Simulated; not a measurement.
Input:

Input:
```yaml
crystal:
  lattice:
    - [0.0, 2.16515, 2.16515]
    - [2.16515, 0.0, 2.16515]
    - [2.16515, 2.16515, 0.0]
  atoms:
    - { symbol: Os, position: [0.0, 0.0, 0.0] }
    - { symbol: C, position: [0.5, 0.5, 0.5] }
kpoints:
  mp_grid: { grid: [9, 9, 9] }
basis: { xc_grid: 2 }
hamiltonian:
  xc: pbe
  pseudopotentials: { kind: paw }
scf:
  occupations: { method: gaussian, width: 0.05 }
relax:
  f_tol: 0.02
  max_steps: 150
  cell: {}
output: { eigenvalues: true }
```

Output (shortened):

```
Pseudopotential: Os, paw, valence charge 16
Pseudopotential: C, paw, valence charge 4
Functional definition: PBE
Crystal: 2 atoms, lattice volume = 20.300 Å³
Basis set: ecut = 420 eV, 411 PW (Γ), exchange–correlation on 48×48×48 points (8 copies of the dense FFT grid, shifted against one another)
Bands: 14, of which v1, the nominal top of the filled ones, is band 10 counted from 1 (9 counted from 0)
Symmetry: 48 space group operations
Space group: Fm-3m (ITA 225), of the structure as read, at distance tolerance 2.7e-5 Å
k-points: 35 of 729
SCF iter   1: F=—  HF=-11632.725647 eV  |F-HF|=—  |Δ(HF+E_count)|=         —  Δρ=4.05e-3  dr2=1.40e-3  ethr=1.77e-3  ⟨swp⟩=5.1  Hψ=2316  notcnv=0
preconditioner: auto → none
SCF iter   2: F=—  HF=-11632.726816 eV  |F-HF|=—  |Δ(HF+E_count)|=   1.17e-3  Δρ=1.93e-3  dr2=3.06e-4  ethr=7.01e-6  ⟨swp⟩=2.3  Hψ=942  notcnv=0
SCF iter   3: F=—  HF=-11632.727248 eV  |F-HF|=—  |Δ(HF+E_count)|=   4.32e-4  Δρ=2.41e-4  dr2=3.09e-6  ethr=1.53e-6  ⟨swp⟩=2.1  Hψ=649  notcnv=0
SCF iter   4: F=—  HF=-11632.727244 eV  |F-HF|=—  |Δ(HF+E_count)|=   3.90e-6  Δρ=3.14e-5  dr2=7.12e-8  ethr=1.54e-8  ⟨swp⟩=2.0  Hψ=675  notcnv=0
iter 5 did not close the SCF: its close was put off for the readings that it lacked (scf_convergence_deferred on its scf_iter line)
SCF iter   5: F=-11632.727244 eV  HF=-11632.727244 eV  |F-HF|=8.79e-10  |Δ(HF+E_count)|=   1.29e-7  Δρ=3.22e-6  dr2=6.05e-10  ethr=3.56e-10  ⟨swp⟩=2.1  Hψ=715  notcnv=0
SCF iter   6: F=-11632.727244 eV  HF=-11632.727244 eV  |F-HF|=1.82e-12  |Δ(HF+E_count)|=   1.15e-9  Δρ=2.33e-7  dr2=9.56e-12  ethr=3.02e-12  ⟨swp⟩=1.4  Hψ=1495  notcnv=0
SCF 1 converged in 6 iterations: F = -11632.727244 eV  dr2 = 9.56e-12
relax step   1: F+E_penalty+E_count = -11632.72724428 eV  Δ(F+E_penalty+E_count) = +0.000e0 eV  max|allowed force component| = 0.0 eV/Å  Δτ_max = 0.0000 Å  P = +5.694 GPa  Ω = 20.300 Å³  (6 SCF iters, dr2 threshold 1.00e-7 eV, accepted)
Crystal: 2 atoms, lattice volume = 20.706 Å³
iter 1 solved again at ethr=4.17e-5 eV; its pass at ethr=3.10e-3 eV (dr2=8.34e-3 eV) is discarded
SCF iter   1: F=—  HF=-11632.733053 eV  |F-HF|=—  |Δ(HF+E_count)|=         —  Δρ=5.60e-3  dr2=8.50e-3  ethr=4.17e-5  ⟨swp⟩=1.0  Hψ=2849  notcnv=0
preconditioner: auto → none
SCF iter   2: F=—  HF=-11632.731764 eV  |F-HF|=—  |Δ(HF+E_count)|=   1.29e-3  Δρ=2.36e-3  dr2=1.55e-3  ethr=4.17e-5  ⟨swp⟩=1.0  Hψ=490  notcnv=0
SCF iter   3: F=—  HF=-11632.731494 eV  |F-HF|=—  |Δ(HF+E_count)|=   2.70e-4  Δρ=1.66e-4  dr2=1.63e-6  ethr=7.75e-6  ⟨swp⟩=1.3  Hψ=511  notcnv=0
SCF iter   4: F=—  HF=-11632.731492 eV  |F-HF|=—  |Δ(HF+E_count)|=   2.27e-6  Δρ=5.53e-5  dr2=4.55e-7  ethr=8.15e-9  ⟨swp⟩=2.0  Hψ=800  notcnv=0
iter 5 did not close the SCF: its close was put off for the readings that it lacked (scf_convergence_deferred on its scf_iter line)
SCF iter   5: F=-11632.731492 eV  HF=-11632.731492 eV  |F-HF|=8.75e-10  |Δ(HF+E_count)|=   6.65e-8  Δρ=3.57e-6  dr2=5.24e-10  ethr=2.28e-9  ⟨swp⟩=2.0  Hψ=641  notcnv=0
SCF iter   6: F=-11632.731492 eV  HF=-11632.731492 eV  |F-HF|=1.09e-11  |Δ(HF+E_count)|=   1.09e-9  Δρ=4.13e-7  dr2=8.93e-12  ethr=2.62e-12  ⟨swp⟩=1.0  Hψ=1405  notcnv=0
SCF 2 converged in 6 iterations: F = -11632.731492 eV  dr2 = 8.93e-12
relax step   2: F+E_penalty+E_count = -11632.73149161 eV  Δ(F+E_penalty+E_count) = -4.247e-3 eV  max|allowed force component| = 0.0 eV/Å  Δτ_max = 0.0000 Å  P = -1.543 GPa  Ω = 20.706 Å³  energy of the carried Pulay correction = -8.553e-4 eV  (6 SCF iters, …
Crystal: 2 atoms, lattice volume = 20.618 Å³
iter 1 solved again at ethr=1.98e-6 eV; its pass at ethr=3.10e-3 eV (dr2=3.96e-4 eV) is discarded
SCF iter   1: F=—  HF=-11632.732182 eV  |F-HF|=—  |Δ(HF+E_count)|=         —  Δρ=1.22e-3  dr2=4.00e-4  ethr=1.98e-6  ⟨swp⟩=1.0  Hψ=2444  notcnv=0
preconditioner: auto → none
SCF iter   2: F=—  HF=-11632.732127 eV  |F-HF|=—  |Δ(HF+E_count)|=   5.48e-5  Δρ=5.34e-4  dr2=7.92e-5  ethr=1.98e-6  ⟨swp⟩=1.0  Hψ=490  notcnv=0
SCF iter   3: F=—  HF=-11632.732112 eV  |F-HF|=—  |Δ(HF+E_count)|=   1.55e-5  Δρ=4.06e-5  dr2=1.72e-7  ethr=3.96e-7  ⟨swp⟩=1.2  Hψ=510  notcnv=0
iter 4 did not close the SCF: its close was put off for the readings that it lacked (scf_convergence_deferred on its scf_iter line)
SCF iter   4: F=-11632.732112 eV  HF=-11632.732112 eV  |F-HF|=1.02e-8  |Δ(HF+E_count)|=   5.50e-9  Δρ=1.15e-5  dr2=2.19e-8  ethr=8.60e-10  ⟨swp⟩=2.5  Hψ=828  notcnv=0
iter 5 did not close the SCF: its close was put off for the readings that it lacked (scf_convergence_deferred on its scf_iter line)
SCF iter   5: F=-11632.732112 eV  HF=-11632.732112 eV  |F-HF|=7.82e-11  |Δ(HF+E_count)|=   1.78e-9  Δρ=1.26e-6  dr2=1.99e-10  ethr=1.09e-10  ⟨swp⟩=2.3  Hψ=619  notcnv=0
SCF iter   6: F=-11632.732112 eV  HF=-11632.732112 eV  |F-HF|=3.64e-12  |Δ(HF+E_count)|=  3.27e-11  Δρ=1.21e-7  dr2=1.19e-12  ethr=1.00e-12  ⟨swp⟩=1.0  Hψ=1261  notcnv=0
SCF 3 converged in 6 iterations: F = -11632.732112 eV  dr2 = 1.19e-12
relax step   3: F+E_penalty+E_count = -11632.73211180 eV  Δ(F+E_penalty+E_count) = -6.202e-4 eV  max|allowed force component| = 0.0 eV/Å  Δτ_max = 0.0000 Å  P = -0.040 GPa  Ω = 20.618 Å³  energy of the carried Pulay correction = -6.715e-4 eV  (6 SCF iters, …
Crystal: 2 atoms, lattice volume = 20.618 Å³
iter 1 solved again at ethr=9.69e-9 eV; its pass at ethr=3.10e-3 eV (dr2=1.94e-6 eV) is discarded
SCF iter   1: F=—  HF=-11632.732872 eV  |F-HF|=—  |Δ(HF+E_count)|=         —  Δρ=2.21e-4  dr2=6.14e-7  ethr=9.69e-9  ⟨swp⟩=3.1  Hψ=3749  notcnv=0
preconditioner: auto → none
SCF iter   2: F=—  HF=-11632.732889 eV  |F-HF|=—  |Δ(HF+E_count)|=   1.64e-5  Δρ=1.10e-4  dr2=1.11e-7  ethr=3.07e-9  ⟨swp⟩=1.0  Hψ=490  notcnv=0
SCF iter   3: F=—  HF=-11632.732894 eV  |F-HF|=—  |Δ(HF+E_count)|=   5.66e-6  Δρ=8.22e-6  dr2=7.24e-10  ethr=5.57e-10  ⟨swp⟩=2.6  Hψ=791  notcnv=0
iter 4 did not close the SCF: its close was put off for the readings that it lacked (scf_convergence_deferred on its scf_iter line)
SCF iter   4: F=-11632.732894 eV  HF=-11632.732894 eV  |F-HF|=0.00e0  |Δ(HF+E_count)|=   3.07e-8  Δρ=1.90e-7  dr2=4.18e-12  ethr=3.62e-12  ⟨swp⟩=2.8  Hψ=694  notcnv=0
iter 5 did not close the SCF: its close was put off for the readings that it lacked (scf_convergence_deferred on its scf_iter line)
SCF iter   5: F=-11632.732894 eV  HF=-11632.732894 eV  |F-HF|=3.64e-12  |Δ(HF+E_count)|=  3.64e-12  Δρ=5.39e-8  dr2=4.47e-13  ethr=1.00e-12  ⟨swp⟩=1.0  Hψ=490  notcnv=0
iter 6 did not close the SCF: its close was put off for the readings that it lacked (scf_convergence_deferred on its scf_iter line)
SCF iter   6: F=-11632.732894 eV  HF=-11632.732894 eV  |F-HF|=3.64e-12  |Δ(HF+E_count)|=  7.28e-12  Δρ=9.40e-9  dr2=4.59e-15  ethr=1.00e-12  ⟨swp⟩=1.0  Hψ=490  notcnv=0
iter 7 did not close the SCF: its close was put off for the readings that it lacked (scf_convergence_deferred on its scf_iter line)
SCF iter   7: F=-11632.732894 eV  HF=-11632.732894 eV  |F-HF|=0.00e0  |Δ(HF+E_count)|=  7.28e-12  Δρ=2.01e-9  dr2=5.98e-16  ethr=1.00e-12  ⟨swp⟩=1.0  Hψ=490  notcnv=0
SCF iter   8: F=-11632.732894 eV  HF=-11632.732894 eV  |F-HF|=3.64e-12  |Δ(HF+E_count)|=  1.82e-12  Δρ=2.34e-10  dr2=6.38e-18  ethr=1.00e-12  ⟨swp⟩=2.0  Hψ=1258  notcnv=0
SCF 4 converged in 8 iterations: F = -11632.732894 eV  dr2 = 6.38e-18
relax step   4: F+E_penalty+E_count = -11632.73289425 eV  Δ(F+E_penalty+E_count) = -7.824e-4 eV  max|allowed force component| = 0.0 eV/Å  Δτ_max = 0.0000 Å  P = -0.015 GPa  Ω = 20.618 Å³  stress off target by 1.54e-2 GPa  SCF on the basis re-selected at this …
basis re-selected at this cell: Δ(F+E_penalty+E_count) = -7.824e-4 eV, ΔP = +0.025 GPa vs the last step
the relaxation is at rest under the 48 symmetry operations that the run kept from its start: a minimum is not shown …
SCF converged after 8 iterations
Stability not checked: this state was not tested for a lower state beside it, because too few of the mixer's solves of this state at the end of the SCF gave a …
Free energy (F): -11632.732894 eV
Harris-Foulkes:  -11632.732894 eV  (|F-HF|=3.64e-12)
Internal energy: -11632.730134 eV  (E = F + TS)
E sigma→0 (E₀):  -11632.731514 eV
Entropy (-TS):   -0.002760 eV (-1.380 meV/atom)
Fermi energy:    21.844591 eV
--- Per-component energies (eV) ---
  E_band       = -83.567777
  E_kinetic    = 653.669297
  E_local      = -981.360641  (includes V_loc(G=0)·N_el)
  E_nonlocal   = 24.152077
  E_hartree    = 389.691303
  E_xc         = -314.451855
  E_vxc        = -343.228807  (∫ρ·V_xc dr)
  E_paw        = -9110.966175  (= ΣΔE_a)
  E_vpaw       = -216.182306  (= ΣTr[D̂ρ^β])
  E_aug_tail   = -0.000003  (compensation charges beyond the density's cutoff)
  E_ewald      = -2293.464136
  E_smearing   = -0.002760  (= −TS)
  E_closure    = 0.000000  (closes the sum)
  Σ components = -11632.732894   (vs F -11632.732894, Δ=0.00e0)
  [band-id]    e_kinetic+e_local+e_nonlocal+2·e_hartree+e_vxc+e_vpaw+e_augmentation_tail = -83.567777   (vs E_band -83.567777, Δ=7.96e-8)
--- Forces (eV/Å), atoms counted from 1 ---
  atom   1  Os     0.00000000     0.00000000     0.00000000
  atom   2  C      0.00000000     0.00000000     0.00000000
  max |Σ_I F_I| component: 0.0 eV/Å
--- Stress (GPa, compression-positive) ---
       -0.015374       0.000000       0.000000
        0.000000      -0.015374       0.000000
        0.000000       0.000000      -0.015374
  P = ⅓ Tr σ = -0.0154 GPa (-0.154 kbar)
--- Band table (eV; the first three rows and the last of 35) ---
  k-point 0: bands = ["-64.9024", "-24.2683", "-24.2683", "-24.2683", "5.9916", "18.2819", "18.2819", "18.2819", "19.5816", "19.5816", "20.9898", "20.9898", "20.9898", "28.5695"]
  k-point 1: bands = ["-64.9004", "-24.3069", "-24.2729", "-24.2729", "6.3130", "17.5523", "17.9333", "17.9333", "18.8601", "18.8601", "21.0656", "22.6475", "22.6475", "29.1892"]
  k-point 2: bands = ["-64.8953", "-24.4038", "-24.2845", "-24.2845", "7.2230", "15.9435", "16.5880", "16.5880", "19.4616", "19.4616", "21.2951", "25.0273", "25.0273", "30.2600"]
  k-point 34: bands = ["-64.8797", "-24.4957", "-24.4563", "-24.3794", "9.2166", "14.8609", "15.5224", "15.8544", "21.0564", "21.5830", "22.4826", "23.9278", "25.4146", "32.4959"]
--- Relaxed structure (3 steps of the walk, 3 accepted, 1 SCFs on fresh bases) ---
  F+E_penalty+E_count = -11632.73289425 eV   max|allowed force component| = 0.0 eV/Å   (the final SCF, on the basis selected at the relaxed cell)
  cell:  # Å, volume = 20.6183 Å³
    - [0.0, 2.1764120424725504, 2.1764120424725504]
    - [2.1764120424725504, 0.0, 2.1764120424725504]
    - [2.1764120424725504, 2.1764120424725504, 0.0]
  atoms:
    - { symbol: Os, position: [0.0, 0.0, 0.0] }
    - { symbol: C, position: [0.5, 0.5, 0.5] }
```

Cost: about 6 core-seconds (a rough figure) on shared cores.

The start of the workflow was typed in or built on a structure type; neither database checked (COD, Materials Project) lists it. Its standing as an ambient phase is unchecked. Symmetry was held in the PBE relaxation; its stability against distortions is not shown here. No spin polarisation was allowed. Its formation energy is positive at this level, so the cell may be metastable or incomplete. Spin–orbit coupling is left out wherever it is not named.

Potentials: the later of the program's two PAW sets.

The program is a plane-wave DFT code.
